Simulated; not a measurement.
Starting cell, SiSe2 (SiS2 type, space group Ibam) as relaxed with PBE:

```
SiSe2
1.0
   -3.30744     5.63456     2.96628
    3.30744    -5.63456     2.96628
    3.30744     5.63456    -2.96628
Se Si
4 2
Direct
  0.39015   0.31084   0.70100
  0.89015   0.18916   0.07931
  0.10985   0.81084   0.92069
  0.60985   0.68916   0.29900
  0.25000   0.25000   0.00000
  0.75000   0.75000   0.00000
```

Two-dimensional scan of atom 4 (Se, nearest neighbour Si at 2.302 Å; its periodic images, 5.9 Å or more away, move with it): u runs along (1.000, 0.000, 0.000), v along (0.000, 1.000, 0.000) (Cartesian). Cell and other atoms are fixed.

Computed with PBE (plane waves to 420 eV, PAW, scalar-relativistic). k mesh 6×6×6 (Γ-centred), Fermi-Dirac smearing 0.05 eV. The energy includes the smearing's −TS. Compression counts positive. SiSe2 was relaxed with its symmetry unable to fall. SiSe2 is known in this structure of chains, but PBE without a dispersion correction leaves the chains too far apart, so the cell is too large. The zero of ΔE is the undisplaced structure. Axes are in Å.

ΔE (eV/cell), with u across and v down:

```tsv
v \ u	-0.580	-0.290	0.000	0.290	0.580
-0.580	9.020	4.249	1.356	0.329	0.594
-0.290	4.298	1.745	0.349	0.118	0.704
0.000	1.392	0.356	0.000	0.308	1.077
0.290	0.339	0.116	0.306	0.863	1.656
0.580	0.585	0.691	1.070	1.655	2.347
```

P (GPa), with u across and v down:

```
v \ u   -0.580  -0.290  0.000  0.290  0.580
------  ------  ------  -----  -----  -----
-0.580    18.4    11.0    5.1    1.2   -1.1
-0.290    11.1     6.3    2.3   -0.4   -1.9
0.000      5.3     2.4    0.0   -1.6   -2.5
0.290      1.3    -0.3   -1.6   -2.5   -2.9
0.580     -1.0    -1.8   -2.5   -2.9   -3.0
```

Summary:

- Principal force constants in the plane (five-point differences of the forces): 1.2 and 14.9 eV/Å²
- Softest direction at the centre: 135° from u towards v
- Centre of the map: a minimum
- Lowest place on the grid: u = 0.000 Å, v = 0.000 Å (0 meV/cell)
- Highest place on the grid: u = -0.580 Å, v = -0.580 Å (9020 meV/cell)

The 25 points together took very roughly 19 core-minutes.

(A displaced cell: forces are minus the slopes of the energy, force constants its curvatures, and phonons follow from these.)
